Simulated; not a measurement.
WC-type AcAs

Level of theory: DFT, PBE, scalar-relativistic, no spin polarisation; plane waves to 600 eV with PAW datasets, 10×10×8 k-mesh, Gaussian smearing of 0.05 eV. The datasets are the program's generated set soft_2.

```yaml
crystal:
  lattice:
    - [4.38620, 0.00000, 0.00000]
    - [-2.19310, 3.79856, 0.00000]
    - [0.00000, 0.00000, 4.01696]
  atoms:
    - { symbol: Ac, position: [0.00000, 0.00000, 0.00000] }
    - { symbol: As, position: [0.66667, 0.33333, 0.50000] }
```

The start was a prototype's sites filled with these elements, not a measured cell.

The run above is the reference. The same cell was run again with other input settings; several of them aren't fit for production, so the rows show the settings' effect and aren't properties of the material.

```tsv
keys changed	outcome	ΔE (meV/atom)	P (GPa)	gap on the mesh (eV)	cell moment (μB)	largest force component (eV/Å)	SCF iterations	rough core-seconds	new warnings
none (reference)	converged	0.0	0.0	0.14	–	0.000	–	–	–
hamiltonian.xc: "pbe" → "pbesol"; scf.mixing.algorithm: "anderson"; scf.mixing.beta: 0.7; scf.mixing.ndim: 16	converged	–	-2.3	0.11	–	0.000	8	13	–
accuracy: "high"	converged	0.0	0.0	0.14	–	0.000	10	19	–
scf.initial_density.chi_scale: 0.3; scf.occupations.method: "gaussian" → "cold"; scf.occupations.width: 0.05 → 0.001	converged	0.0	0.0	0.14	–	0.000	10	16	–
```

These changes also left energy (to 0.1 meV/atom), pressure, gap, moment and forces as in the reference: accuracy: "medium" | scf.mixing.algorithm: "broyden"; scf.mixing.beta: 0.7; scf.mixing.ndim: 4 | scf.lower_state_search: "standard".

ΔE is the energy with the smearing extrapolated to zero. It is left out where the change alters the Hamiltonian or the spin treatment. The varied runs start from atomic densities (corrected by the program's trained start where that serves), with the default search for lower states unless a row changes it.

Q: What happens with these changes: scf.occupations.width: 0.05 → null; scf.occupations.method: "gaussian" → "tetrahedron_uncorrected"; hamiltonian.dispersion: "d3bj"?

A: outcome converged, P (GPa) -4.2, gap on the mesh (eV) 0.14, largest force component (eV/Å) 0.000, SCF iterations 9, rough core-seconds 15, new warnings band table not solved further.

Q: What happens with these changes: hamiltonian.hubbard: {"sites": [{"species": "Ac", "l": "f", "u_eff": 4.0}], "double_counting": "amf"}; basis.ecutwfc: 600 → "51.4 Ry"?

A: outcome converged, P (GPa) 0.0, gap on the mesh (eV) 0.14, largest force component (eV/Å) 0.000, SCF iterations 8, rough core-seconds 19.

The pair part of a dispersion correction pulls inward (a three-body part mostly pushes out), and in metals and ionic crystals with large ions it often overbinds.

For this crystal the k-mesh misses a band edge: under PBE at the relaxed cell a band path gives a gap of 0.04 eV (close to the smearing width) where the mesh alone gives 0.14 eV, so gaps on the mesh are upper bounds.

Of the reference: These numbers lack spin–orbit coupling.

Hardware for the timed runs behind this: 2 threads of Intel Xeon Platinum 8488C (Sapphire Rapids). The hosts were shared with other jobs. The program was a development build.
